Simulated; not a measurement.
Ge7Au and its competing phases

Method: DFT PBE, scalar-relativistic, plane waves, PAW. Settings: cutoff 420 eV, Γ-centred meshes spaced at most about 0.3 Å⁻¹, and about 0.25 Å⁻¹ or finer for metals (2π included), Gaussian smearing. No spin polarisation.

Energies over the elements count from the elements' standard structures at the same level, with no fitted energy shifts.

Temperature and zero-point effects are left out. Spin–orbit coupling, which can matter for Au, is left out.

The competitors are the elements and 1 reference phase of this chemical system (from databases or known types: GeAu3), relaxed at the same level; other known phases may be missing.

The candidate was reached from: Si7Ge type (P-43m).

```cif
data_structure
_symmetry_space_group_name_H-M 'P 1'
_symmetry_Int_Tables_number 1
_cell_length_a 5.7980
_cell_length_b 5.7980
_cell_length_c 5.7980
_cell_angle_alpha 90.000
_cell_angle_beta 90.000
_cell_angle_gamma 90.000
_cell_volume 194.91
loop_
_atom_site_label
_atom_site_type_symbol
_atom_site_fract_x
_atom_site_fract_y
_atom_site_fract_z
_atom_site_occupancy
Ge1 Ge 0.25102 0.25102 0.25102 1
Ge2 Ge 0.00000 0.50000 0.50000 1
Ge3 Ge 0.50000 0.50000 0.00000 1
Ge4 Ge 0.50000 0.00000 0.50000 1
Ge5 Ge 0.74898 0.25102 0.74898 1
Ge6 Ge 0.74898 0.74898 0.25102 1
Ge7 Ge 0.25102 0.74898 0.74898 1
Au1 Au 0.00000 0.00000 0.00000 1
```

Question: Into what would it decompose?

Answer: Its formation energy is 0.073 eV/atom. The lowest competing mixture at this composition is this:

```tsv
phase	space group	source	share of atoms	ΔE_f (eV/atom)
Ge	-	element	0.8750	-0.0031
Au	-	element	0.1250	-0.0026
```

The lowest database cells of Ge (-0.0031) and Au (-0.0026) lie slightly below the reference, hence the non-zero entries.

The mixture lies at -0.003 eV/atom, and the candidate lies 76 meV/atom above it. The candidate matches no cell in the subsets of the Crystallography Open Database and the Materials Project at hand. It is metastable at best. Checks: no imaginary mode at Γ (other wave vectors untested). It holds Ge–Ge bonds in all directions (shortest 2.51 Å).
